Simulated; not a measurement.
CdCl$_{2}$:
```cif
data_Cd3Cl6
_chemical_formula_sum 'Cd3 Cl6'
_space_group_name_H-M_alt 'R-3m :H'
_space_group_IT_number 166
_space_group_name_Hall '-R 3 2"'
_cell_length_a 3.76666
_cell_length_b 3.76666
_cell_length_c 17.01097
_cell_angle_alpha 90.000
_cell_angle_beta 90.000
_cell_angle_gamma 120.000
loop_
_atom_site_label
_atom_site_type_symbol
_atom_site_symmetry_multiplicity
_atom_site_Wyckoff_symbol
_atom_site_fract_x
_atom_site_fract_y
_atom_site_fract_z
_atom_site_occupancy
Cd1 Cd 3 a 0.00000 0.00000 0.00000 1
Cl1 Cl 6 c 0.00000 0.00000 0.25012 1
```
(The calculation used a cell of 3 atoms; values per cell refer to that cell.)

Relaxed at zero pressure with plane-wave PAW LDA.

Task: The volume is raised by 6 % and shape and atoms relax at that volume. What pressure results, and how do the axes share the change?

Result: -0.8 GPa; a 0.5 %, b 0.5 %, c 4.9 %; the energy rises by 4 meV/atom.

Task: The gap sampled on the k-mesh is 3.33 eV before. And after?

Result: 3.43 eV.

Task: Give the new structure.

Result: 
Space group R-3m, hexagonal axes (No. 166); a = b = 3.787 Å, c = 17.842 Å, α = β = 90.00°, γ = 120.00°

```tsv
atom	site	symmetry	x	y	z
Cd	3a	-3m	0.0000	0.0000	0.0000
Cl	6c	3m	0.0000	0.0000	0.2541
```

The phase is kept; no other phase was compared at this pressure.

The first step of the workflow began from a Materials Project structure, measured or hypothetical; the Crystallography Open Database files this formula in space group No. 166, but the cells were not matched. Whether it is the stable phase at ambient conditions was not checked. Symmetry was held in the LDA relaxation; its stability against distortions is not shown here. A crystal of weakly bound layers computed without a dispersion correction: the cell and the soft elastic constants depend strongly on that. Spin–orbit coupling is left out wherever it is not named.

Potentials: the later of the program's two PAW sets.
